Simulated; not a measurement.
## From formation energies to a reaction energy: LuAs2

The calculation used DFT PBE, scalar-relativistic, plane waves, PAW. Settings: cutoff 420 eV, Γ-centred meshes spaced at most about 0.3 Å⁻¹, and about 0.25 Å⁻¹ or finer for metals (2π included), Gaussian smearing. No spin polarisation.

Energies over the elements count from the elements' standard structures at the same level, with no fitted energy shifts.

These are static total energies at zero pressure. In LuAs2 Fm-3m an odd number of electrons in the primitive cell allows no gap without spin; a larger cell or a magnetic state could open one. The reference form of As is held partly by dispersion forces, which this level lacks.

A trial structure of LuAs2 (reached from: PRh2 type (Fm-3m); relaxed: space group Fm-3m (No. 225), a = 6.684 Å) has a formation energy of -0.422 eV/atom. At its composition the lowest mixture among the elements and 1 reference phase computed alike (others may be missing) consists of these:

| phase | source | ΔE_f (eV/atom) |
| --- | --- | --- |
| As (solid) | element | -0.001 |
| LuAs (Fm-3m) | Materials Project | -1.435 |

The lowest database cell of As (-0.001) lies slightly below the reference, hence the non-zero entry.

Q: Write the balanced decomposition and find its energy per atom, per formula unit and per mole of formula units.

A: Balancing Lu and As gives LuAs2 → As + LuAs. The left side holds 3 atoms, and the products take 1/3 (As) and 2/3 (LuAs) of them. The mixture therefore lies at 1/3 × (-0.001) + 2/3 × (-1.435) = -0.957 eV/atom. The reaction energy is -0.957 − (-0.422) = -0.535 eV/atom. Times 3 atoms that is -1.605 eV per LuAs2, and times 96.485 it is -155 kJ per mole of LuAs2. Decomposition is downhill, so the trial structure is unstable against this mixture.
